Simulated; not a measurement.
Input:

Input:
```yaml
crystal:
  lattice:
    - [0.0, 3.59685, 3.59685]
    - [3.59685, 0.0, 3.59685]
    - [3.59685, 3.59685, 0.0]
  atoms:
    - { symbol: Bi, position: [0.0, 0.0, 0.0] }
    - { symbol: Bi, position: [0.25, 0.25, 0.25] }
kpoints:
  mp_grid: { grid: [8, 8, 8] }
basis: { xc_grid: 2 }
hamiltonian:
  xc: pbe
  pseudopotentials: { kind: paw }
scf:
  occupations: { method: gaussian, width: 0.1 }
relax:
  f_tol: 0.02
  max_steps: 150
  cell: {}
output: { eigenvalues: true }
```

Output (shortened):

```
Pseudopotential: Bi, paw, valence charge 15
Functional definition: PBE
Crystal: 2 atoms, lattice volume = 93.067 Å³
Basis set: ecut = 420 eV, 1837 PW (Γ), exchange–correlation on 72×72×72 points (8 copies of the dense FFT grid, shifted against one another)
Bands: 19, of which v1, the nominal top of the filled ones, is band 15 counted from 1 (14 counted from 0)
Symmetry: 48 space group operations
Space group: Fd-3m (ITA 227), of the structure as read, at distance tolerance 4.5e-5 Å
k-points: 29 of 512
SCF iter   1: F=—  HF=-24792.692016 eV  |F-HF|=—  |Δ(HF+E_count)|=         —  Δρ=1.25e-3  dr2=2.81e-3  ethr=1.77e-3  ⟨swp⟩=6.1  Hψ=2881  notcnv=0
preconditioner: auto → none
SCF iter   2: F=—  HF=-24792.691448 eV  |F-HF|=—  |Δ(HF+E_count)|=   5.68e-4  Δρ=5.87e-4  dr2=3.71e-4  ethr=9.38e-6  ⟨swp⟩=2.2  Hψ=1223  notcnv=0
SCF iter   3: F=—  HF=-24792.691625 eV  |F-HF|=—  |Δ(HF+E_count)|=   1.78e-4  Δρ=1.71e-4  dr2=2.76e-5  ethr=1.24e-6  ⟨swp⟩=2.1  Hψ=981  notcnv=0
SCF iter   4: F=—  HF=-24792.691669 eV  |F-HF|=—  |Δ(HF+E_count)|=   4.36e-5  Δρ=5.48e-5  dr2=1.30e-6  ethr=9.20e-8  ⟨swp⟩=2.9  Hψ=974  notcnv=0
SCF iter   5: F=—  HF=-24792.691673 eV  |F-HF|=—  |Δ(HF+E_count)|=   4.23e-6  Δρ=1.64e-5  dr2=1.89e-7  ethr=4.32e-9  ⟨swp⟩=2.0  Hψ=991  notcnv=0
SCF iter   6: F=-24792.691673 eV  HF=-24792.691673 eV  |F-HF|=6.23e-9  |Δ(HF+E_count)|=   9.35e-8  Δρ=3.09e-6  dr2=7.06e-9  ethr=3.33e-10  ⟨swp⟩=6.7  Hψ=2753  notcnv=0
SCF 1 converged in 6 iterations: F = -24792.691673 eV  dr2 = 7.06e-9
relax step   1: F+E_penalty+E_count = -24792.69167322 eV  Δ(F+E_penalty+E_count) = +0.000e0 eV  max|allowed force component| = 7.401e-17 eV/Å  Δτ_max = 0.0000 Å  P = +1.362 GPa  Ω = 93.067 Å³  (6 SCF iters, dr2 threshold 1.00e-7 eV, accepted)
Crystal: 2 atoms, lattice volume = 98.152 Å³
Basis set: ecut = 420 eV, 1917 PW (Γ), exchange–correlation on 72×72×72 points (8 copies of the dense FFT grid, shifted against one another)
iter 1 solved again at ethr=2.46e-6 eV; its pass at ethr=3.10e-3 eV (dr2=7.37e-4 eV) is discarded
SCF iter   1: F=—  HF=-24792.706978 eV  |F-HF|=—  |Δ(HF+E_count)|=         —  Δρ=5.68e-4  dr2=5.37e-4  ethr=2.46e-6  ⟨swp⟩=3.0  Hψ=3902  notcnv=0
preconditioner: auto → none
SCF iter   2: F=—  HF=-24792.706883 eV  |F-HF|=—  |Δ(HF+E_count)|=   9.50e-5  Δρ=2.63e-4  dr2=8.81e-5  ethr=1.79e-6  ⟨swp⟩=1.0  Hψ=553  notcnv=0
SCF iter   3: F=—  HF=-24792.706840 eV  |F-HF|=—  |Δ(HF+E_count)|=   4.29e-5  Δρ=4.41e-5  dr2=1.85e-6  ethr=2.94e-7  ⟨swp⟩=2.0  Hψ=745  notcnv=0
SCF iter   4: F=-24792.706840 eV  HF=-24792.706840 eV  |F-HF|=2.44e-8  |Δ(HF+E_count)|=   5.01e-7  Δρ=1.26e-5  dr2=1.10e-7  ethr=6.67e-10  ⟨swp⟩=7.6  Hψ=3160  notcnv=0
SCF 2 converged in 4 iterations: F = -24792.706840 eV  dr2 = 1.10e-7
relax step   2: F+E_penalty+E_count = -24792.70683963 eV  Δ(F+E_penalty+E_count) = -1.517e-2 eV  max|allowed force component| = 7.401e-16 eV/Å  Δτ_max = 0.0000 Å  P = -0.285 GPa  Ω = 98.152 Å³  energy of the carried Pulay correction = -6.744e-4 eV  (4 SCF …
Crystal: 2 atoms, lattice volume = 97.232 Å³
iter 1 solved again at ethr=1.57e-7 eV; its pass at ethr=3.10e-3 eV (dr2=4.70e-5 eV) is discarded
SCF iter   1: F=—  HF=-24792.707850 eV  |F-HF|=—  |Δ(HF+E_count)|=         —  Δρ=9.30e-5  dr2=1.52e-5  ethr=1.57e-7  ⟨swp⟩=3.3  Hψ=3617  notcnv=0
preconditioner: auto → none
SCF iter   2: F=—  HF=-24792.707844 eV  |F-HF|=—  |Δ(HF+E_count)|=   5.80e-6  Δρ=4.34e-5  dr2=2.32e-6  ethr=5.08e-8  ⟨swp⟩=1.7  Hψ=595  notcnv=0
SCF iter   3: F=-24792.707844 eV  HF=-24792.707844 eV  |F-HF|=3.03e-8  |Δ(HF+E_count)|=   4.38e-7  Δρ=6.87e-6  dr2=4.72e-8  ethr=6.67e-10  ⟨swp⟩=5.6  Hψ=2996  notcnv=0
SCF 3 converged in 3 iterations: F = -24792.707844 eV  dr2 = 4.72e-8
relax step   3: F+E_penalty+E_count = -24792.70784382 eV  Δ(F+E_penalty+E_count) = -1.004e-3 eV  max|allowed force component| = 6.291e-16 eV/Å  Δτ_max = 0.0000 Å  P = -0.021 GPa  Ω = 97.232 Å³  energy of the carried Pulay correction = -5.551e-4 eV  (3 SCF …
Crystal: 2 atoms, lattice volume = 97.232 Å³
iter 1 solved again at ethr=1.05e-7 eV; its pass at ethr=3.10e-3 eV (dr2=3.14e-5 eV) is discarded
SCF iter   1: F=—  HF=-24792.704119 eV  |F-HF|=—  |Δ(HF+E_count)|=         —  Δρ=2.80e-4  dr2=4.14e-6  ethr=1.05e-7  ⟨swp⟩=3.4  Hψ=4569  notcnv=0
preconditioner: auto → none
SCF iter   2: F=—  HF=-24792.707328 eV  |F-HF|=—  |Δ(HF+E_count)|=   3.21e-3  Δρ=1.40e-4  dr2=6.76e-7  ethr=1.38e-8  ⟨swp⟩=2.7  Hψ=727  notcnv=0
SCF iter   3: F=—  HF=-24792.708122 eV  |F-HF|=—  |Δ(HF+E_count)|=   7.95e-4  Δρ=6.79e-5  dr2=2.41e-7  ethr=2.25e-9  ⟨swp⟩=3.0  Hψ=1055  notcnv=0
SCF iter   4: F=—  HF=-24792.708364 eV  |F-HF|=—  |Δ(HF+E_count)|=   2.42e-4  Δρ=7.62e-6  dr2=1.52e-8  ethr=8.02e-10  ⟨swp⟩=2.0  Hψ=703  notcnv=0
SCF iter   5: F=—  HF=-24792.708367 eV  |F-HF|=—  |Δ(HF+E_count)|=   2.52e-6  Δρ=4.38e-7  dr2=2.01e-10  ethr=5.06e-11  ⟨swp⟩=2.0  Hψ=992  notcnv=0
SCF iter   6: F=-24792.708367 eV  HF=-24792.708367 eV  |F-HF|=3.64e-11  |Δ(HF+E_count)|=  7.35e-10  Δρ=7.18e-8  dr2=1.52e-11  ethr=1.00e-12  ⟨swp⟩=8.2  Hψ=3005  notcnv=0
SCF 4 converged in 6 iterations: F = -24792.708367 eV  dr2 = 1.52e-11
relax step   4: F+E_penalty+E_count = -24792.70836657 eV  Δ(F+E_penalty+E_count) = -5.227e-4 eV  max|allowed force component| = 7.309e-16 eV/Å  Δτ_max = 0.0000 Å  P = -0.024 GPa  Ω = 97.232 Å³  stress off target by 2.42e-2 GPa  SCF on the basis re-selected at …
basis re-selected at this cell: Δ(F+E_penalty+E_count) = -5.227e-4 eV, ΔP = -0.003 GPa vs the last step
the relaxation is at rest under the 48 symmetry operations that the run kept from its start: a minimum is not shown …
SCF converged after 6 iterations
Free energy (F): -24792.708367 eV
Harris-Foulkes:  -24792.708367 eV  (|F-HF|=3.64e-11)
Internal energy: -24792.703613 eV  (E = F + TS)
E sigma→0 (E₀):  -24792.705990 eV
Entropy (-TS):   -0.004754 eV (-2.377 meV/atom)
Fermi energy:    5.928940 eV
--- Per-component energies (eV) ---
  E_band       = -328.563645
  E_kinetic    = 603.550030
  E_local      = -3800.587792  (includes V_loc(G=0)·N_el)
  E_nonlocal   = 1118.387649
  E_hartree    = 1304.204746
  E_xc         = -301.400691
  E_vxc        = -286.801937  (∫ρ·V_xc dr)
  E_paw        = -21325.881108  (= ΣΔE_a)
  E_vpaw       = -571.520350  (= ΣTr[D̂ρ^β])
  E_aug_tail   = -0.000871  (compensation charges beyond the density's cutoff)
  E_ewald      = -2390.975577
  E_smearing   = -0.004754  (= −TS)
  E_closure    = 0.000000  (closes the sum)
  Σ components = -24792.708367   (vs F -24792.708367, Δ=0.00e0)
  [band-id]    e_kinetic+e_local+e_nonlocal+2·e_hartree+e_vxc+e_vpaw+e_augmentation_tail = -328.563779   (vs E_band -328.563645, Δ=-1.34e-4)
--- Forces (eV/Å), atoms counted from 1 ---
  atom   1  Bi     0.00000000     0.00000000     0.00000000
  atom   2  Bi     0.00000000     0.00000000     0.00000000
  max |Σ_I F_I| component: 9.25e-17 eV/Å
--- Stress (GPa, compression-positive) ---
       -0.024160       0.000000       0.000000
        0.000000      -0.024160       0.000000
        0.000000       0.000000      -0.024160
  P = ⅓ Tr σ = -0.0242 GPa (-0.242 kbar)
--- Band table (eV; the first three rows and the last of 29) ---
  k-point 0: bands = ["-16.8287", "-16.8287", "-16.8287", "-16.7900", "-16.7900", "-16.6350", "-16.6350", "-16.6221", "-16.6221", "-16.6221", "-6.3993", "-1.9125", "4.6680", "4.6680", "4.6680", "6.8264", "6.8264", "6.8264", "9.2797"]
  k-point 1: bands = ["-16.8336", "-16.8336", "-16.8263", "-16.7831", "-16.7831", "-16.6448", "-16.6448", "-16.6251", "-16.6138", "-16.6138", "-6.3087", "-2.1267", "4.4933", "4.5116", "4.5116", "6.9965", "7.0468", "7.0468", "9.8747"]
  k-point 2: bands = ["-16.8414", "-16.8414", "-16.8203", "-16.7709", "-16.7709", "-16.6574", "-16.6574", "-16.6326", "-16.6045", "-16.6045", "-6.0552", "-2.6566", "4.0887", "4.2188", "4.2188", "7.4645", "7.4645", "7.7265", "10.8388"]
  k-point 28: bands = ["-16.8645", "-16.8645", "-16.7478", "-16.7478", "-16.7145", "-16.7145", "-16.6936", "-16.6936", "-16.5789", "-16.5789", "-4.6004", "-4.6004", "2.8503", "2.8503", "6.5216", "6.5216", "8.8208", "8.8208", "12.0864"]
--- Relaxed structure (3 steps of the walk, 3 accepted, 1 SCFs on fresh bases) ---
  F+E_penalty+E_count = -24792.70836657 eV   max|allowed force component| = 7.309e-16 eV/Å   (the final SCF, on the basis selected at the relaxed cell)
  cell:  # Å, volume = 97.2321 Å³
    - [0.0, 3.6497227624897937, 3.6497227624897937]
    - [3.6497227624897937, 0.0, 3.6497227624897937]
    - [3.6497227624897937, 3.6497227624897937, 0.0]
  atoms:
    - { symbol: Bi, position: [0.0, 0.0, 0.0] }
    - { symbol: Bi, position: [0.25, 0.25, 0.25] }
```

Cost: around 13 core-seconds (rough) on shared cores.

The start of the workflow was typed in or built on a structure type; neither database checked (COD, Materials Project) lists it. It is not the phase usual at ambient conditions (space group No. 166). The PBE relaxation kept the symmetry of its start; whether a distortion lowers the energy is not shown. Spin–orbit coupling is left out wherever it is not named.

Potentials: the later of the program's two PAW sets.

The program is a plane-wave DFT code.
